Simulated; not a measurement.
Pd (fcc (Cu type), space group No. 225), a = 3.875 Å, b = 3.875 Å, c = 3.875 Å, α = 90.00°, β = 90.00°, γ = 90.00°; the cell used has 1 atom.

Relaxed with PBEsol.

Q: Which orbitals make up the states near the Fermi level in DFT-PBEsol with PAW potentials?

A: Within 0.5 eV of the Fermi level: Pd 4d 93 %, outside the projected shells 7 %. Projections are on Löwdin-orthogonalised atomic valence shells; empty p or d shells of many metals are not among them.

Q: Tabulate the density of states.

A: States/eV per cell of 1 atom, in 0.25 eV bins, energy from the Fermi level.

```tsv
E (eV)	total	Pd 4d	Pd 4s
-7.50	0.00	0.00	0.00
-7.25	0.02	0.00	0.00
-7.00	0.04	0.00	0.00
-6.75	0.06	0.00	0.00
-6.50	0.08	0.01	0.00
-6.25	0.10	0.01	0.00
-6.00	0.12	0.02	0.00
-5.75	0.15	0.04	0.00
-5.50	0.37	0.23	0.00
-5.25	1.13	0.95	0.01
-5.00	1.75	1.57	0.02
-4.75	2.34	2.19	0.02
-4.50	1.97	1.89	0.01
-4.25	1.60	1.55	0.01
-4.00	1.37	1.33	0.00
-3.75	1.59	1.55	0.00
-3.50	1.54	1.48	0.00
-3.25	1.70	1.61	0.00
-3.00	1.82	1.73	0.00
-2.75	2.63	2.50	0.00
-2.50	2.70	2.58	0.00
-2.25	1.58	1.48	0.00
-2.00	1.57	1.48	0.00
-1.75	1.65	1.55	0.00
-1.50	1.93	1.82	0.00
-1.25	1.87	1.78	0.00
-1.00	1.59	1.50	0.00
-0.75	1.52	1.43	0.00
-0.50	1.64	1.55	0.00
-0.25	2.23	2.14	0.00
0.00	2.39	2.29	0.00
0.25	0.84	0.73	0.00
0.50	0.23	0.10	0.00
0.75	0.23	0.09	0.00
1.00	0.24	0.08	0.00
1.25	0.24	0.07	0.00
1.50	0.25	0.06	0.00
1.75	0.25	0.05	0.00
2.00	0.25	0.05	0.00
2.25	0.25	0.04	0.00
2.50	0.25	0.03	0.00
2.75	0.25	0.03	0.00
3.00	0.25	0.03	0.00
3.25	0.25	0.02	0.00
3.50	0.25	0.02	0.00
3.75	0.25	0.02	0.00
4.00	0.24	0.02	0.00
4.25	0.24	0.01	0.00
4.50	0.23	0.01	0.00
4.75	0.22	0.01	0.00
```

Space group Fm-3m (fcc (Cu type)). The PBEsol relaxation kept the symmetry of its start. No spin polarisation was allowed. Spin–orbit coupling is left out wherever it is not named.

Potentials: the earlier of the program's two PAW sets. The files were generated under PBE; for other functionals the program regenerates the frozen cores, and for LDA and PBEsol the local potential too.
